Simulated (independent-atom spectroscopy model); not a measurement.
X-ray reflectivity of NiO / La₂O₃ / La / IrO₂ / SiO₂

Model calculation of the specular X-ray reflectivity by Parratt recursion with Névot-Croce roughness and Henke factors; no beam divergence or background; θ is the grazing angle of incidence, not 2θ. Photon energy 17479.3 eV; layers from the top.

| layer | density (g/cm³) | thickness (nm) | roughness of its top (nm) |
| --- | --- | --- | --- |
| NiO | 6.65 | 15.4 | 0.96 |
| La₂O₃ | 5.55 | 15.4 | 0.92 |
| La | 5.88 | 46.6 | 0.31 |
| IrO₂ | 10.38 | 16.1 | 0.39 |
| SiO₂ | 2.2 | substrate | 0.75 |

(θ (°), log₁₀ R): (0.060, -0.01), (0.070, -0.01), (0.080, -0.02), (0.090, -0.02), (0.100, -0.02), (0.110, -0.02), (0.120, -0.03), (0.130, -0.03), (0.140, -0.04), (0.150, -0.08), (0.160, -0.11), (0.170, -0.20), (0.180, -0.68), (0.190, -0.52), (0.200, -0.74), (0.210, -4.18), (0.220, -1.38), (0.230, -1.76), (0.240, -1.33), (0.250, -2.29), (0.260, -1.20), (0.270, -2.99), (0.280, -1.45), (0.290, -3.32), (0.300, -1.98), (0.310, -3.17), (0.320, -2.86), (0.330, -2.36), (0.340, -4.23), (0.350, -2.04), (0.360, -3.00), (0.370, -2.13), (0.380, -2.52), (0.390, -2.66), (0.400, -2.66), (0.410, -3.62), (0.420, -3.32), (0.430, -3.46), (0.440, -4.49), (0.450, -2.93), (0.460, -4.06), (0.470, -2.76), (0.480, -3.33), (0.490, -3.01), (0.500, -3.05), (0.510, -3.98), (0.520, -3.36), (0.530, -5.12), (0.540, -4.44), (0.550, -4.00), (0.560, -4.48), (0.570, -3.66), (0.580, -3.75), (0.590, -3.68), (0.600, -3.47), (0.610, -4.22), (0.620, -3.57), (0.630, -4.27), (0.640, -4.33), (0.650, -4.45)

The reflectivity stays below one half from 0.18° on. Away from its ends the grid shows 18 minima deeper than 0.02 in log₁₀ R, and log₁₀ R is -4.5 at 0.65°. Above the critical angle this step would barely resolve the fastest fringes.
